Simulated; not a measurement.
## How much do the gradients of Rb₄CaSe₄O₁₄ depend on the method?

Cell: a Materials Project structure (computed, not necessarily an observed phase), atoms as given.

```yaml
crystal:
  lattice:
    - [7.67398, 0.00000, 0.00000]
    - [-0.51366, 8.10327, 0.00000]
    - [-0.20690, -3.51030, 8.01733]
  atoms:
    - { symbol: Rb, position: [0.27905, 0.18152, 0.59108] }
    - { symbol: Rb, position: [0.15223, 0.44907, 0.25659] }
    - { symbol: Rb, position: [0.67618, 0.74466, 0.31843] }
    - { symbol: Rb, position: [0.80288, 0.55842, 0.75099] }
    - { symbol: Ca, position: [0.54515, 0.09313, 0.92958] }
    - { symbol: Se, position: [0.32775, 0.69455, 0.78870] }
    - { symbol: Se, position: [0.15843, 0.88272, 0.15998] }
    - { symbol: Se, position: [0.63379, 0.30592, 0.33261] }
    - { symbol: Se, position: [0.88622, 0.08555, 0.76957] }
    - { symbol: O, position: [0.45354, 0.59837, 0.87780] }
    - { symbol: O, position: [0.99759, 0.72243, 0.09381] }
    - { symbol: O, position: [0.52537, 0.33143, 0.16296] }
    - { symbol: O, position: [0.04560, 0.24476, 0.86672] }
    - { symbol: O, position: [0.15759, 0.56977, 0.67672] }
    - { symbol: O, position: [0.31860, 0.83758, 0.26348] }
    - { symbol: O, position: [0.80926, 0.46057, 0.38126] }
    - { symbol: O, position: [0.69969, 0.18170, 0.74730] }
    - { symbol: O, position: [0.42922, 0.82549, 0.70692] }
    - { symbol: O, position: [0.10225, 0.08977, 0.25342] }
    - { symbol: O, position: [0.49685, 0.39741, 0.48942] }
    - { symbol: O, position: [0.94574, 0.94520, 0.58479] }
    - { symbol: O, position: [0.25670, 0.89372, 0.96972] }
    - { symbol: O, position: [0.81698, 0.97711, 0.89065] }
```

Atom numbers follow the list; atoms alike are taken as one site, whose name carries the number of the first.

First run. Computed with an electronic-structure code: DFT, PBE, plane waves and PAW, scalar-relativistic, 420 eV cutoff, Γ-centred 5×5×4 k-points, Fermi–Dirac smearing 0.05 eV.

```csv
site,atom,V_zz (10²¹ V/m²),η
Rb1,1,-7.31,0.78
Rb4,4,-3.38,0.79
Ca,5,-6.89,0.85
Se6,6,13.07,0.23
Se7,7,12.79,0.13
Se8,8,-30.4,0.23
Se9,9,3.89,0.64
O12,12,12.38,0.03
O13,13,17.92,0.08
O14,14,18.64,0.20
O16,16,13.84,0.14
O17,17,16.42,0.04
O18,18,17.94,0.12
O20,20,13.93,0.11
```

Second run. The same atoms and settings, except that the functional is r2SCAN and the cutoff is 500 eV.

**Question.** What does the second run give?

**Answer.** 

| site | atom | V_zz | η | change of V_zz |
| --- | --- | --- | --- | --- |
| Rb1 | 1 | -7.47 | 0.77 | -0.16 |
| Rb4 | 4 | -3.54 | 0.85 | -0.16 |
| Ca | 5 | -6.99 | 0.83 | -0.10 |
| Se6 | 6 | 15.01 | 0.21 | +1.94 |
| Se7 | 7 | 14.77 | 0.13 | +1.98 |
| Se8 | 8 | -32.2 | 0.23 | -1.78 |
| Se9 | 9 | 4.48 | 0.55 | +0.59 |
| O12 | 12 | 13.25 | 0.05 | +0.87 |
| O13 | 13 | 18.59 | 0.09 | +0.67 |
| O14 | 14 | 19.38 | 0.20 | +0.74 |
| O16 | 16 | 14.74 | 0.14 | +0.90 |
| O17 | 17 | 17.17 | 0.02 | +0.75 |
| O18 | 18 | 18.72 | 0.10 | +0.78 |
| O20 | 20 | 14.75 | 0.12 | +0.82 |

The largest change of V_zz is on Se7, from 12.79 to 14.77. In per cent, |V_zz| changes by +2 to +5 on Rb, +1 on Ca, +6 to +16 on Se, +4 to +7 on O (all sites that start above 0.5). The table leaves out 9 of the 23 sites, with |V_zz| up to 19.36; their tensors move by 0.74 at most along any direction. The statements above cover all sites.

Without spin–orbit coupling (the program notes it for Rb) the gradients can shift by some per cent, and by up to a factor of two, as the program warns.
For the first run: The largest force is 0.4 eV/Å, so the atoms aren't at the calculated equilibrium and relaxing them would move these values.
For the second run: The largest force is 1.2 eV/Å, so the atoms aren't at the calculated equilibrium and relaxing them would move these values.

Of two timed runs behind this (inputs of 23 atoms), the shorter needed 6.4 min of wall time and the longer 10 min, on 2 threads of Arm Neoverse V1. Launch command: `dft run input.yaml --threads 2 --pin off --max-ram 5120MiB --backend cpu --events-out ev --progress --plain --runs-dir out`. The hosts were shared, and the program was a development build.
